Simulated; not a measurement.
Given:

TiAl3:
```cif
data_Al6Ti2
_chemical_formula_sum 'Ti2 Al6'
_space_group_name_H-M_alt 'I4/mmm'
_space_group_IT_number 139
_space_group_name_Hall '-I 4 2'
_cell_length_a 3.84524
_cell_length_b 3.84524
_cell_length_c 8.62214
_cell_angle_alpha 90.000
_cell_angle_beta 90.000
_cell_angle_gamma 90.000
loop_
_atom_site_label
_atom_site_type_symbol
_atom_site_symmetry_multiplicity
_atom_site_Wyckoff_symbol
_atom_site_fract_x
_atom_site_fract_y
_atom_site_fract_z
_atom_site_occupancy
Ti1 Ti 2 a 0.00000 0.00000 0.00000 1
Al1 Al 2 b 0.00000 0.00000 0.50000 1
Al2 Al 4 d 0.00000 0.50000 0.25000 1
```
(The calculation used a cell of 4 atoms; values per cell refer to that cell.)

This is the PBE-relaxed structure.

### Question
All from the unnamed program at the PBE level (PAW), unless another level is named. Give the formation energy from the elements (no fitted shifts).

### Answer
-0.39 eV/atom.

### Question
Next, the density of states at the Fermi level?

### Answer
0.43 states/eV per atom (mean over ±0.08 eV).

The cell was relaxed with PBE under the symmetry of its start. The run is not spin-polarised. The references are the lowest solids computed at this level, not always the standard phases.

Potentials: the later of the program's two PAW sets.
